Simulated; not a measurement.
A starting guess for NiO:

```
CELL_PARAMETERS angstrom
      1.47785     0.85324     4.82665
     -1.47785     0.85324     4.82665
      0.00000    -1.70648     4.82665
ATOMIC_POSITIONS crystal
  Ni 0.00000 0.00000 0.00000
  O  0.75000 0.75000 0.75000
  Ni 0.50000 0.50000 0.50000
  O  0.25000 0.25000 0.25000
```

Spin-polarised; directions of the starting spins, atom by atom: ↑ 0 ↓ 0.

Q: What pressure does plane-wave PAW PBEsol find here?

A: -8.8 GPa.

Q: Cell and atoms are relaxed under the start's symmetry. What changes?

A: The volume shrinks by 4.3 % and the energy changes by -11 meV/atom; space group R-3m (from Fm-3m). Structure at the end of this first relaxation:
```
CELL_PARAMETERS angstrom
      1.46152     0.84381     4.72492
     -1.46152     0.84381     4.72492
      0.00000    -1.68762     4.72492
ATOMIC_POSITIONS crystal
  Ni 0.00000 0.00000 0.00000
  O  0.75000 0.75000 0.75000
  Ni 0.50000 0.50000 0.50000
  O  0.25000 0.25000 0.25000
```

The cell lies within 0.08 Å of space group Fm-3m (rock salt). The start was cubic; the antiferromagnetic order lowers the symmetry, and the cell contracts most along the axis on which the spins alternate. The cell was relaxed with PBEsol under the symmetry of its start, as lowered by the spin order. The runs shown start from the spins given; the last run of the workflow is antiferromagnetic, chosen from 5 collinear starts compared (ties went to the first, and starts can fall back to one state), not a proven ground state. Textbook magnetic order: antiferromagnetic. No Hubbard U is applied.

Potentials: the later of the program's two PAW sets.
